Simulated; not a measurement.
TiO$_{2}$:
```cif
data_O4Ti2
_chemical_formula_sum 'Ti2 O4'
_space_group_name_H-M_alt 'P42/mnm'
_space_group_IT_number 136
_space_group_name_Hall '-P 4n 2n'
_cell_length_a 4.64324
_cell_length_b 4.64324
_cell_length_c 2.96392
_cell_angle_alpha 90.000
_cell_angle_beta 90.000
_cell_angle_gamma 90.000
loop_
_atom_site_label
_atom_site_type_symbol
_atom_site_symmetry_multiplicity
_atom_site_Wyckoff_symbol
_atom_site_fract_x
_atom_site_fract_y
_atom_site_fract_z
_atom_site_occupancy
Ti1 Ti 2 a 0.00000 0.00000 0.00000 1
O1 O 4 f 0.30513 0.30513 0.00000 1
```

Relaxed at zero pressure with PBE (plane waves, PAW).

Q: The volume is raised by 9 % and shape and atoms relax at that volume. What pressure results, and how do the axes share the change?

A: -13.3 GPa; a 3.9 %, b 3.9 %, c 1.0 %; the energy rises by 44 meV/atom.

Q: The gap sampled on the k-mesh is 1.86 eV before. And after?

A: 1.93 eV.

Q: Give the new structure.

A: 
Space group P4₂/mnm (No. 136); a = 4.8231 Å, b = 4.8231 Å, c = 2.9942 Å, α = 90.00°, β = 90.00°, γ = 90.00°

```tsv
atom	site	symmetry	x	y	z
Ti	2a	m.mm	0.0000	0.0000	0.0000
O	4f	m.2m	0.3102	0.3102	0.0000
```

The phase is kept; no other phase was compared at this pressure.

Space group P4_2/mnm (rutile). Symmetry was held in the PBE relaxation. The run is not spin-polarised.

Potentials: the later of the program's two PAW sets.
